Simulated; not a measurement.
Data:

TiCu:
```
TiCu
1.0
    3.12476     0.00000     0.00000
    0.00000     3.12476     0.00000
    0.00000     0.00000     5.91761
Ti Cu
2 2
Direct
  0.00000   0.50000   0.35555
  0.50000   0.00000   0.64445
  0.00000   0.50000   0.88923
  0.50000   0.00000   0.11077
```

This is the PBE-relaxed structure. x, y and z are the axes in which the lattice vectors are written.

### Question
All from plane-wave PAW PBE, unless another level is named. Give the Poisson's ratio.

### Answer
0.30.

### Question
What about the elastic constants (relaxed ions, GPa)?

### Answer
C11 = 179, C12 = 107, C13 = 106, C33 = 188, C44 = 86.7, C66 = 89.1.

Space group P4/nmm. The first step of the workflow began from a Materials Project structure, measured or hypothetical; the Crystallography Open Database files this formula in space group No. 129, but the cells were not matched. Whether it is the stable phase at ambient conditions was not checked. The cell was relaxed with PBE under the symmetry of its start; of distortions, only those at the zone centre were tested. The run is not spin-polarised. As this level gives no gap, shear constants depend on the k-mesh and smearing (Fermi–Dirac, 0.1 eV here).

Potentials: the later of the program's two PAW sets.
